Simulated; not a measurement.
GaN:
```
GaN
1.0
    2.70255     0.00000     0.00000
    0.00000     2.70255     0.00000
    0.00000     0.00000     2.70255
Ga N
1 1
Cartesian
  0.00000   0.00000   0.00000
  1.35128   1.35128   1.35128
```

Relaxed with PBEsol. Special points in fractions of this cell's reciprocal vectors: Γ (0.000, 0.000, 0.000); X (0.000, 0.500, 0.000); M (0.500, 0.500, 0.000); R (0.500, 0.500, 0.500).

List the band energies nearest the Fermi level at these points for the unnamed program at the PBEsol with spin–orbit coupling level (PAW).

In eV from the Fermi level; about four levels below and three above (degenerate sets whole), none deeper than 8.9 eV; points with the same levels are listed once.

```tsv
k	below	above
Γ	-1.34 -1.34 -1.34 -1.34	9.88 9.88 9.88 9.88
X	–	0.10 0.10 0.12 0.12
M	-6.46 -6.46 -2.57 -2.57	0.49 0.49 8.45 8.45
R	-3.12 -3.12 -3.12 -3.12 -3.10 -3.10	1.22 1.22 1.47 1.47 1.47 1.47
```

Space group Pm-3m (CsCl type). The cell is a constructed one: a structure type filled with these elements; neither database checked (COD, Materials Project) lists it. It is not the phase usual at ambient conditions (space group No. 186, 216). Symmetry was held in the PBEsol relaxation. At this level the phase is dynamically unstable (imaginary phonons).

Potentials: the earlier of the program's two PAW sets. The files were generated under PBE; for other functionals the program regenerates the frozen cores, and for LDA and PBEsol the local potential too.
